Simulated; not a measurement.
Relaxed SrO₂ (space group I4/mmm):

```
SrO2
1.0
   -1.73775     1.73775     3.23088
    1.73775    -1.73775     3.23088
    1.73775     1.73775    -3.23088
Sr O
1 2
Direct
  0.00000   0.00000   0.00000
  0.38711   0.38711   0.00000
  0.61289   0.61289   0.00000
```

A phonon eigenvector at Γ is frozen into this cell: atom i moves by Q times the vector below, so Q is the largest atomic displacement, in Å. The cell is held. It is one choice among 2 degenerate patterns.

```
atom      x       y      z
----  -----  ------  -----
Sr1   0.000   0.365  0.000
O2    0.000  -1.000  0.000
O3    0.000  -1.000  0.000
```

Method: LDA (plane waves to 420 eV, PAW, scalar-relativistic). k mesh 13×13×13 (Γ-centred), Fermi-Dirac smearing 0.05 eV. Energies are smeared free energies. SrO2 was relaxed with its symmetry unable to fall. The zero of ΔE is the undisplaced structure.

```tsv
Q (Å)	ΔE (meV/cell)
-0.1000	38.0
-0.0833	26.2
-0.0667	withheld
-0.0500	9.3
-0.0333	4.1
-0.0167	1.0
0.0000	0.0
0.0167	1.0
0.0333	4.1
0.0500	9.3
0.0667	withheld
0.0833	26.2
0.1000	38.0
```

Question: Fit an even polynomial form (powers 2, 4) to the given rows and predict ΔE at Q = -0.0667.

Answer: Least squares on the 11 given rows: ΔE = (3704)·Q² + (9778)·Q⁴, in meV/cell with Q in Å; root-mean-square residual 0.02 meV/cell. At -0.0667 the fit gives 16.7 meV/cell; the calculation gives 16.7 meV/cell, the same to the digits shown. The quadratic term alone would give 16.5 meV/cell.

(For displaced atoms, the force is minus the slope of the energy, and its curvature is a force constant, which sets phonon frequencies.)
